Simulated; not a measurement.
With r²SCAN (plane waves, PAW), B₂O₃ in the trigonal phase (P3_121; B on 6c, O on 6c, O on 3a) relaxes to a = 4.343 Å, c = 8.389 Å. B has 3 nearest neighbours from 1.36 Å (trigonal planar); O on 6c has 2 nearest neighbours from 1.37 Å (bent); O on 3a has 2 nearest neighbours from 1.36 Å (bent). Its formation energy from the elements is -2521 meV/atom, with no fitted shifts.

It is gapped at this level: 7.35 eV (indirect). The screened hybrid HSE06 puts the gap at 8.47 eV. The hole mass is 2.1, 3.4, 29 mₑ (principal values).

An equation-of-state fit gives a bulk modulus of 42.5 GPa. The relaxed-ion elastic constants in GPa are C11 = 173, C12 = 45.9, C13 = 11.0, C14 = -13.8, C33 = 58.6, C44 = 47.5. The elastic constants imply a Debye temperature near 697 K. Perturbation theory gives ε∞ = 2.71 (xx = yy), 2.65 (zz). Letting the ions move raises it to ε0 = 4.94 (xx = yy), 4.76 (zz). Born charges are B +2.47, O -1.65 to -1.64 e. The phonon dispersion is stable (no imaginary branch). Without the LO–TO term the highest mode at Γ lies at 1477 cm^-1. Bader charges are B +2.45, O -1.64 to -1.63 e.

The first step of the workflow began from a Materials Project structure, measured or hypothetical; the Crystallography Open Database files this formula in space group No. 152, but the cells were not matched. Its standing as an ambient phase is unchecked. The r²SCAN relaxation kept the symmetry of its start. The references are the lowest solids computed at this level, not always the standard phases (solids in place of the gases).

Potentials: the earlier of the program's two PAW sets. The files were generated under PBE; for other functionals the program regenerates the frozen cores, and for LDA and PBEsol the local potential too.
